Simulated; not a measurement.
Input:

Input:
```yaml
crystal:
  lattice:
    - [6.9045427607, 0.0, 0.0]
    - [0.0, 4.2948483314, 0.0]
    - [0.0, 0.0, 7.210608544]
  atoms:
    - { symbol: Y, position: [0.0164666228, 0.75, 0.6990875112] }
    - { symbol: Y, position: [0.9835333772, 0.25, 0.3009124888] }
    - { symbol: Y, position: [0.4835333772, 0.25, 0.1990875112] }
    - { symbol: Y, position: [0.5164666228, 0.75, 0.8009124888] }
    - { symbol: Ga, position: [0.1823989086, 0.75, 0.0824051266] }
    - { symbol: Ga, position: [0.8176010914, 0.25, 0.9175948734] }
    - { symbol: Ga, position: [0.3176010914, 0.25, 0.5824051266] }
    - { symbol: Ga, position: [0.6823989086, 0.75, 0.4175948734] }
    - { symbol: Ni, position: [0.7984345411, 0.75, 0.0889779575] }
    - { symbol: Ni, position: [0.2015654589, 0.25, 0.9110220425] }
    - { symbol: Ni, position: [0.7015654589, 0.25, 0.5889779575] }
    - { symbol: Ni, position: [0.2984345411, 0.75, 0.4110220425] }
kpoints:
  mp_grid: { grid: [6, 10, 6] }
  band_path:
    path:
      - [[0.0, 0.0, 0.0], [0.5, 0.0, 0.0], [0.5, 0.5, 0.0], [0.0, 0.5, 0.0], [0.0, 0.0, 0.0], [0.0, 0.0, 0.5], [0.5, 0.0, 0.5], [0.5, 0.5, 0.5], [0.0, 0.5, 0.5], [0.0, 0.0, 0.5]]  # Γ-X-S-Y-Γ-Z-U-R-T-Z
      - [[0.5, 0.0, 0.0], [0.5, 0.0, 0.5]]  # X-U
      - [[0.0, 0.5, 0.0], [0.0, 0.5, 0.5]]  # Y-T
      - [[0.5, 0.5, 0.0], [0.5, 0.5, 0.5]]  # S-R
    npoints: 9
hamiltonian:
  xc: r2scan
  pseudopotentials: { kind: paw }
scf:
  n_extra_bands: 24
  convergence: { dr2_threshold: 0.0000000001 }
  occupations: { method: gaussian, width: 0.1 }
checkpoint: { write: metal.run }
output:
  forces: true
  stress: true
  eigenvalues: true
  cutoff_correction: 700 eV
  dos:
    e_range: [-15.0, 12.0]
    de: 0.05
    nscf_kmesh: { grid: [9, 15, 9] }
    projected: { site_lists: { cell: [Ga, Ni, Y] } }
```

Output (shortened):

```
Pseudopotential: Y, paw, valence charge 11
Pseudopotential: Ga, paw, valence charge 13
Pseudopotential: Ni, paw, valence charge 18
Functional definition: r2SCAN
Crystal: 12 atoms, lattice volume = 213.823 Å³
Basis set: ecut = 500 eV, 5421 PW (Γ), exchange–correlation on 216×128×216 points (64 copies of the dense FFT grid, shifted against one another)
Bands: 108, of which v1, the nominal top of the filled ones, is band 84 counted from 1 (83 counted from 0)
Symmetry: 8 space group operations
Space group: Pnma (ITA 62), of the structure as read, at distance tolerance 6.0e-5 Å
k-points: 96 of 360
SCF iter   1: F=—  HF=-53989.018223 eV  |F-HF|=—  |Δ(HF+E_count)|=         —  Δρ=3.61e-2  dr2=2.69e0  dr2_τ=2.22e-1  ethr=1.77e-3  ⟨swp⟩=5.4  Hψ=35526  notcnv=0  defer=356
preconditioner: auto → Kerker (q_TF=auto, 2.621 Å⁻¹)
SCF iter   2: F=—  HF=-53989.665109 eV  |F-HF|=—  |Δ(HF+E_count)|=   6.47e-1  Δρ=6.49e-2  dr2=6.15e0  dr2_τ=4.56e-2  ethr=1.60e-3  ⟨swp⟩=3.0  Hψ=15872  notcnv=0  defer=1576  recentre
SCF iter   3: F=—  HF=-53989.185664 eV  |F-HF|=—  |Δ(HF+E_count)|=   4.79e-1  Δρ=1.41e-2  dr2=5.27e-1  dr2_τ=1.15e-3  ethr=1.60e-3  ⟨swp⟩=2.6  Hψ=12231  notcnv=0  defer=1576
SCF iter   4: F=—  HF=-53989.130869 eV  |F-HF|=—  |Δ(HF+E_count)|=   5.48e-2  Δρ=5.50e-3  dr2=4.42e-2  dr2_τ=7.91e-4  ethr=3.14e-4  ⟨swp⟩=2.0  Hψ=12637  notcnv=0  defer=1569
SCF iter   5: F=—  HF=-53989.129926 eV  |F-HF|=—  |Δ(HF+E_count)|=   9.43e-4  Δρ=3.14e-3  dr2=1.64e-2  dr2_τ=1.46e-4  ethr=2.63e-5  ⟨swp⟩=2.4  Hψ=14705  notcnv=0  defer=1569
SCF iter   6: F=—  HF=-53989.129227 eV  |F-HF|=—  |Δ(HF+E_count)|=   6.99e-4  Δρ=5.63e-4  dr2=5.79e-4  dr2_τ=1.20e-5  ethr=9.76e-6  ⟨swp⟩=2.0  Hψ=11927  notcnv=0  defer=1569
SCF iter   7: F=—  HF=-53989.129411 eV  |F-HF|=—  |Δ(HF+E_count)|=   1.83e-4  Δρ=7.37e-4  dr2=9.48e-4  dr2_τ=5.80e-6  ethr=3.45e-7  ⟨swp⟩=2.6  Hψ=15461  notcnv=0  defer=1569
SCF iter   8: F=—  HF=-53989.129375 eV  |F-HF|=—  |Δ(HF+E_count)|=   3.59e-5  Δρ=1.31e-4  dr2=3.02e-5  dr2_τ=2.00e-7  ethr=3.45e-7  ⟨swp⟩=2.0  Hψ=11428  notcnv=0  defer=1569
SCF iter  15: F=-53989.129665 eV  HF=-53989.129665 eV  |F-HF|=7.28e-11  |Δ(HF+E_count)|=  9.46e-11  Δρ=2.31e-7  dr2=9.11e-11  dr2_τ=2.68e-13  ethr=1.00e-12  ⟨swp⟩=9.6  Hψ=49629  notcnv=0
SCF 1 converged in 15 iterations: F = -53989.129665 eV  dr2 = 9.11e-11
NSCF: frozen V_eff on 112 k-points
NSCF: frozen V_eff on 200 k-points
SCF converged after 15 iterations
Free energy (F): -53989.129665 eV
Harris-Foulkes:  -53989.129665 eV  (|F-HF|=7.28e-11)
Internal energy: -53989.095303 eV  (E = F + TS)
E sigma→0 (E₀):  -53989.112484 eV
Entropy (-TS):   -0.034362 eV (-2.864 meV/atom)
Estimated correction to a cutoff of 700 eV: -0.019113 eV
Fermi energy:    12.895663 eV
--- Per-component energies (eV) ---
  E_band       = -1916.585183
  E_kinetic    = 2826.654281
  E_local      = -27283.432153  (includes V_loc(G=0)·N_el)
  E_nonlocal   = 4461.170250
  E_hartree    = 11862.819144
  E_xc         = -1244.643629
  E_vxc        = -1607.574418  (∫ρ·V_xc dr)
  E_paw        = -25955.429064  (= ΣΔE_a)
  E_vpaw       = -4136.868828  (= ΣTr[D̂ρ^β])
  E_aug_tail   = 0.000810  (compensation charges beyond the density's cutoff)
  E_vtau       = 97.825018  (kinetic-family band-sum trace: ∫τ·v_τ [+ j·A + Jᵃ·Aᵃ] dr)
  E_ewald      = -18651.806575
  E_core_change = -4.428368  (= ΣΔE_core)
  E_smearing   = -0.034362  (= −TS)
  E_closure    =  0.000000  (closes the sum)
  Σ components = -53989.129665   (vs F -53989.129665, Δ=0.00e0)
  [band-id]    e_kinetic+e_local+e_nonlocal+2·e_hartree+e_vxc+e_vpaw+e_augmentation_tail+e_vtau = -1916.586751   (vs E_band -1916.585183, Δ=-1.57e-3)
--- Forces (eV/Å), atoms counted from 1 ---
  atom   1  Y      0.00035399     0.00000000     0.00017824
  atom   2  Y     -0.00035399     0.00000000    -0.00017824
  atom   3  Y     -0.00035399     0.00000000     0.00017824
  atom   4  Y      0.00035399     0.00000000    -0.00017824
  atom   5  Ga    -0.00092827     0.00000000     0.00076738
  atom   6  Ga     0.00092827     0.00000000    -0.00076738
  atom   7  Ga     0.00092827     0.00000000     0.00076738
  atom   8  Ga    -0.00092827     0.00000000    -0.00076738
  atom   9  Ni     0.00101136     0.00000000    -0.00036970
  atom  10  Ni    -0.00101136     0.00000000     0.00036970
  atom  11  Ni    -0.00101136     0.00000000    -0.00036970
  atom  12  Ni     0.00101136     0.00000000     0.00036970
  max |Σ_I F_I| component: 8.67e-19 eV/Å
--- Stress (GPa, compression-positive) ---
        0.002253       0.000000       0.000000
        0.000000       0.000763       0.000000
        0.000000       0.000000      -0.003082
  P = ⅓ Tr σ =  0.0000 GPa ( 0.000 kbar)
--- Band table (eV; the first three rows and the last of 96) ---
  k-point 0: bands = ["-93.6592", "-93.6592", "-93.6592", "-93.6592", "-52.5899", "-52.5899", "-52.5898", "-52.5898", "-52.5878", "-52.5877", "-52.5876", "-52.5875", "-52.5698", "-52.5697", "-52.5693", "-52.5693", "-30.9216", "-30.8978", "-30.8923", …
  k-point 1: bands = ["-93.6592", "-93.6592", "-93.6592", "-93.6592", "-52.5899", "-52.5899", "-52.5898", "-52.5898", "-52.5878", "-52.5877", "-52.5875", "-52.5875", "-52.5698", "-52.5697", "-52.5693", "-52.5693", "-30.9207", "-30.9021", "-30.8880", …
  k-point 2: bands = ["-93.6592", "-93.6592", "-93.6592", "-93.6592", "-52.5899", "-52.5899", "-52.5899", "-52.5898", "-52.5878", "-52.5877", "-52.5875", "-52.5875", "-52.5697", "-52.5697", "-52.5693", "-52.5693", "-30.9178", "-30.9081", "-30.8823", …
  k-point 95: bands = ["-93.6592", "-93.6592", "-93.6592", "-93.6592", "-52.5898", "-52.5898", "-52.5898", "-52.5898", "-52.5877", "-52.5877", "-52.5877", "-52.5877", "-52.5695", "-52.5695", "-52.5695", "-52.5695", "-30.8929", "-30.8929", "-30.8929", …
```

Cost: around 13 core-minutes (rough) on shared cores.

The first step of the workflow began from a Materials Project structure, measured or hypothetical; the Crystallography Open Database copy checked does not list it. Its standing as an ambient phase is unchecked. Symmetry was held in the r²SCAN relaxation; whether a distortion lowers the energy is not shown. The run is not spin-polarised. Scalar-relativistic: spin–orbit coupling is off unless named, which matters more the heavier the elements.

Potentials: the later of the program's two PAW sets.

The program is a plane-wave DFT code.
